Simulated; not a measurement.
ZnGa$_{2}$O$_{4}$:
```cif
data_Ga16O32Zn8
_chemical_formula_sum 'Zn8 Ga16 O32'
_space_group_name_H-M_alt 'Fd-3m :1'
_space_group_IT_number 227
_space_group_name_Hall 'F 4d 2 3 -1d'
_cell_length_a 8.32810
_cell_length_b 8.32810
_cell_length_c 8.32810
_cell_angle_alpha 90.000
_cell_angle_beta 90.000
_cell_angle_gamma 90.000
loop_
_atom_site_label
_atom_site_type_symbol
_atom_site_symmetry_multiplicity
_atom_site_Wyckoff_symbol
_atom_site_fract_x
_atom_site_fract_y
_atom_site_fract_z
_atom_site_occupancy
Zn1 Zn 8 b 0.50000 0.50000 0.50000 1
Ga1 Ga 16 c 0.12500 0.12500 0.12500 1
O1 O 32 e 0.36340 0.36340 0.36340 1
```
(The calculation used a cell of 14 atoms; values per cell refer to that cell.)

Relaxed with r²SCAN.

Problem. Tabulate the valence density and the electron localisation function along the shortest Ga–O contact (1.99 Å), r²SCAN in a plane-wave PAW code.

Solution. 

```csv
distance from Ga (Å),density (e/Å³),ELF
0.20,34.22,0.01
0.30,20.04,0.01
0.40,9.87,0.02
0.50,4.41,0.06
0.60,1.99,0.10
0.70,1.06,0.15
0.80,0.71,0.18
0.90,0.60,0.21
1.00,0.61,0.32
1.09,0.73,0.54
1.19,0.98,0.73
1.29,1.40,0.82
1.39,2.12,0.84
1.49,3.22,0.81
1.59,4.57,0.74
1.69,5.87,0.60
1.79,6.85,0.42
```

The density is the valence pseudo-density with augmentation charge, so density and ELF within about 1 Å of a nucleus are not all-electron values.

The r²SCAN relaxation kept the symmetry of its start; of distortions, only those at the zone centre were tested.

Potentials: the later of the program's two PAW sets.
